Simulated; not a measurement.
Here is the system:

TiSi:
```
TiSi
1.0
    3.07849     0.00000     0.00000
    0.00000     3.07849     0.00000
    0.00000     0.00000     3.07849
Ti Si
1 1
Cartesian
  0.00000   0.00000   0.00000
  1.53925   1.53925   1.53925
```

This is the PBEsol-relaxed structure.

### Question
All from the unnamed program at the PBEsol level (PAW), unless another level is named. Give the highest zone-centre frequency.

### Answer
283 cm⁻¹.

### Question
Predict the bulk modulus (Birch–Murnaghan fit).

### Answer
137 GPa.

Space group Pm-3m (CsCl type). A made-up cell: these elements were put on the sites of a structure type; neither database checked (COD, Materials Project) lists it. COD files the formula under space group No. 25. Whether it is the stable phase at ambient conditions was not checked. Symmetry was held in the PBEsol relaxation. At this level the phase is mechanically unstable. No spin polarisation was allowed. As this level gives no gap, phonon frequencies hold no LO–TO term and depend on the k-mesh and smearing (Fermi–Dirac, 0.1 eV here). On the denser mesh and wider smearing of the elastic run this cell carries a stress of 0.3 GPa.

Potentials: the earlier of the program's two PAW sets. The files were generated under PBE; for other functionals the program regenerates the frozen cores, and for LDA and PBEsol the local potential too.
